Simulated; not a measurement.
TbZn:
```cif
data_TbZn
_chemical_formula_sum 'Tb1 Zn1'
_space_group_name_H-M_alt 'P 1'
_space_group_IT_number 1
_cell_length_a 3.55210
_cell_length_b 3.55210
_cell_length_c 3.55210
_cell_angle_alpha 90.000
_cell_angle_beta 90.000
_cell_angle_gamma 90.000
loop_
_space_group_symop_operation_xyz
  'x, y, z'
loop_
_atom_site_label
_atom_site_type_symbol
_atom_site_fract_x
_atom_site_fract_y
_atom_site_fract_z
_atom_site_occupancy
Tb1 Tb 0.00000 0.00000 0.00000 1
Zn1 Zn 0.50000 0.50000 0.50000 1
```
The run started spin-polarised and ended ferromagnetic.

Relaxed with r²SCAN.

Task: Which orbitals make up the states near the Fermi level in plane-wave PAW r²SCAN?

Result: Within 0.5 eV of the Fermi level: Tb 4f 68 %, Tb 5d 25 %, outside the projected shells 5 %. Most of the 4f share comes from an empty minority-spin peak at the upper edge of this window; at the Fermi level itself Tb 5d dominates. Projections are on Löwdin-orthogonalised atomic valence shells; empty p or d shells of many metals are not among them.

Task: Tabulate the density of states.

Result: States/eV per cell of 2 atoms, in 0.25 eV bins, energy from the Fermi level.

```
E (eV)  total  Tb 4f  Zn 3d  Tb 5d
------  -----  -----  -----  -----
-7.80    0.00   0.00   0.00   0.00
-7.55    0.04   0.00   0.00   0.00
-7.30   20.27   0.09  19.67   0.30
-7.05   19.86   0.06  19.55   0.13
-6.80    0.16   0.00   0.02   0.01
-6.55    0.19   0.00   0.01   0.01
-6.30    0.24   0.01   0.01   0.02
-6.05    0.38   0.10   0.01   0.03
-5.80   23.99  23.44   0.11   0.06
-5.55    0.46   0.13   0.01   0.06
-5.30    0.43   0.03   0.01   0.09
-5.05    0.50   0.02   0.01   0.13
-4.80    0.69   0.08   0.01   0.19
-4.55    4.36   3.51   0.03   0.32
-4.30    1.57   0.31   0.04   0.57
-4.05    1.51   0.07   0.04   0.76
-3.80    0.62   0.03   0.01   0.37
-3.55    0.36   0.01   0.00   0.23
-3.30    0.26   0.01   0.00   0.16
-3.05    0.21   0.01   0.00   0.13
-2.80    0.23   0.00   0.00   0.13
-2.55    0.27   0.00   0.00   0.16
-2.30    0.34   0.00   0.00   0.20
-2.05    0.54   0.00   0.01   0.35
-1.80    0.84   0.00   0.01   0.59
-1.55    1.25   0.01   0.01   0.90
-1.30    1.34   0.05   0.01   0.94
-1.05    2.30   0.85   0.02   1.05
-0.80    4.38   3.06   0.02   0.97
-0.55    1.54   0.13   0.02   1.12
-0.30    1.84   0.09   0.02   1.39
-0.05    1.48   0.14   0.01   1.06
0.20     1.38   0.45   0.01   0.68
0.45    12.11  11.28   0.02   0.57
0.70     1.42   0.37   0.01   0.83
0.95     1.67   0.30   0.02   1.15
1.20     1.30   0.23   0.01   0.84
1.45    10.49   9.20   0.01   1.00
1.70     2.94   1.51   0.01   1.09
1.95     1.25   0.03   0.01   0.86
2.20     1.59   0.04   0.01   1.16
2.45     2.34   0.05   0.01   1.74
2.70     2.32   0.04   0.01   1.62
2.95     1.83   0.02   0.01   1.31
3.20     2.06   0.01   0.02   1.53
3.45     1.42   0.01   0.01   1.03
3.70     1.15   0.01   0.01   0.83
3.95     1.05   0.00   0.01   0.74
4.20     1.66   0.01   0.01   1.25
4.45     1.55   0.01   0.01   1.11
4.70     1.02   0.00   0.01   0.72
```

Space group Pm-3m (CsCl type). The first step of the workflow began from a Materials Project structure, measured or hypothetical; the Crystallography Open Database files this formula in space group No. 221, but the cells were not matched. Whether it is the stable phase at ambient conditions was not checked. The r²SCAN relaxation kept the symmetry of its start; its stability against distortions is not shown here. Magnetic state: ferromagnetic, the only order run, not a proven ground state. The cell computed holds one magnetic atom, so no antiferromagnetic order was within reach. Caveat: open 4f shells can settle in a state that is not the lowest. Other orbital occupations within this spin state were not tried. No Hubbard U is applied. Spin–orbit coupling is left out wherever it is not named.

Potentials: the later of the program's two PAW sets.
